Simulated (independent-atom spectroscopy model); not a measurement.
X-ray reflectivity of BN / WO₃ / SiC / Al₂O₃

Model calculation of the specular X-ray reflectivity by Parratt recursion with Névot-Croce roughness and Henke factors; no beam divergence or background; θ is the grazing angle of incidence, not 2θ. Photon energy 8047.8 eV; layers from the top.

```csv
layer,density (g/cm³),thickness (nm),roughness of its top (nm)
BN,1.89,4.45,0.62
WO₃,6.26,15.4,0.6
SiC,3.07,17.3,0.64
Al₂O₃,3.95,substrate,0.32
```

```tsv
θ (°)	log₁₀ R
0.08	-0.01
0.11	-0.01
0.14	-0.01
0.17	-0.02
0.2	-0.02
0.23	-0.04
0.26	-0.06
0.29	-0.10
0.32	-0.25
0.35	-0.63
0.38	-1.10
0.41	-1.90
0.44	-2.74
0.47	-1.93
0.5	-1.94
0.53	-2.24
0.56	-2.54
0.59	-2.60
0.62	-2.68
0.65	-3.10
0.68	-6.25
0.71	-3.20
0.74	-2.82
0.77	-2.82
0.8	-2.91
0.83	-2.89
0.86	-2.91
0.89	-3.20
0.92	-3.91
0.95	-3.61
0.98	-3.25
1.01	-3.24
1.04	-3.38
1.07	-3.42
1.1	-3.42
1.13	-3.65
1.16	-4.33
1.19	-4.56
1.22	-4.01
1.25	-3.96
1.28	-4.18
1.31	-4.33
1.34	-4.27
1.37	-4.34
1.4	-4.71
1.43	-5.53
1.46	-5.54
1.49	-5.21
1.52	-5.28
1.55	-5.67
```

The reflectivity stays below one half from 0.35° on. Away from its ends the grid shows 7 minima deeper than 0.02 in log₁₀ R, and log₁₀ R is -5.7 at 1.55°. Above the critical angle this step would barely resolve the fastest fringes.
